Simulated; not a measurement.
Relaxed-ion elastic tensor of IrC (zinc blende, F-43m) in GPa (Voigt order), DFT-PBEsol with PAW potentials; density 14.12 g/cm³, 12.01 Å³ per atom.

|  | 1 | 2 | 3 | 4 | 5 | 6 |
|---|---|---|---|---|---|---|
| 1 | 366 | 265 | 265 | 0.0 | 0.0 | 0.0 |
| 2 | 265 | 366 | 265 | 0.0 | 0.0 | 0.0 |
| 3 | 265 | 265 | 366 | 0.0 | 0.0 | 0.0 |
| 4 | 0.0 | 0.0 | 0.0 | 108 | 0.0 | 0.0 |
| 5 | 0.0 | 0.0 | 0.0 | 0.0 | 108 | 0.0 |
| 6 | 0.0 | 0.0 | 0.0 | 0.0 | 0.0 | 108 |

Is the crystal mechanically stable?

Yes: the smallest eigenvalue of C is 101 GPa.

Work out the Voigt, Reuss and Hill averages.

K_V = 298, K_R = 298, K_H = 298; G_V = 84.7, G_R = 74.0, G_H = 79.3 GPa.

Give Young's modulus, Poisson's ratio, Pugh's ratio and the universal anisotropy index.

E = 9KG/(3K + G) = 219 GPa; ν = 0.38; K/G = 3.76 (ductile by the Pugh limit of 1.75); A_U = 5G_V/G_R + K_V/K_R − 6 = 0.73.

Estimate the sound speeds and the Debye temperature.

v_l = √((K + 4G/3)/ρ) = 5350 m/s, v_t = √(G/ρ) = 2370 m/s, mean 2680 m/s; Θ = (h/k)(3n/4πV)^(1/3) v_m = 348 K.

Give the Zener ratio and Young's modulus along [100], [110] and [111].

A = 2C44/(C11 − C12) = 2.14; 1/E = S11 − 2(S11 − S12 − S44/2)Γ with Γ = 0, 1/4, 1/3 gives 143, 230, 288 GPa.

The start of the workflow was typed in or built on a structure type; neither database checked (COD, Materials Project) lists it. Whether it is the stable phase at ambient conditions was not checked. Symmetry was held in the PBEsol relaxation; whether a distortion lowers the energy is not shown. The run is not spin-polarised. Its formation energy is positive at this level, so the cell may be metastable or incomplete. As this level gives no gap, shear constants depend on the k-mesh and smearing (Fermi–Dirac, 0.1 eV here). Scalar-relativistic: spin–orbit coupling is off unless named, which matters more the heavier the elements.

Potentials: the earlier of the program's two PAW sets. The files were generated under PBE; for other functionals the program regenerates the frozen cores, and for LDA and PBEsol the local potential too.
